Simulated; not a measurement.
Here is the system:

TaNO:
```xyz
12
Lattice="4.9714 0.0000 0.0000 0.0000 5.0348 0.0000 -0.8682 0.0000 5.1129" Properties=species:S:1:pos:R:3 pbc="T T T"
Ta     0.8350     2.2895     3.6614
Ta     3.2682     2.7453     1.4516
Ta     2.8341     4.8069     4.0080
Ta     1.2691     0.2279     1.1049
N      1.3592     3.7460     5.0049
N      2.7440     1.2888     0.1080
N      2.3099     1.2286     2.6645
N      1.7933     3.8063     2.4484
O      0.0079     1.6405     1.7737
O      4.0953     3.3943     3.3392
O      4.5294     4.1579     0.7827
O     -0.4262     0.8769     4.3302
```

This is the r²SCAN-relaxed structure.

All from DFT-r²SCAN with PAW potentials, unless another level is named. Give the electron effective mass with spin–orbit coupling.

0.72, 0.97, 1.1 mₑ (principal values).

Give the gap with spin–orbit coupling.

2.34 eV.

And the weight of the conduction-edge state by species (Voronoi cells)?

Ta 66 %, N 23 %, O 12 %.

Space group P2_1/c. The workflow started from a Materials Project entry (that database holds measured and hypothetical structures alike); the Crystallography Open Database files this formula in space group No. 14, but the cells were not matched. Whether it is the stable phase at ambient conditions was not checked. Symmetry was held in the r²SCAN relaxation; whether a distortion lowers the energy is not shown. The run is not spin-polarised. Spin–orbit coupling is left out wherever it is not named.

Potentials: the later of the program's two PAW sets.
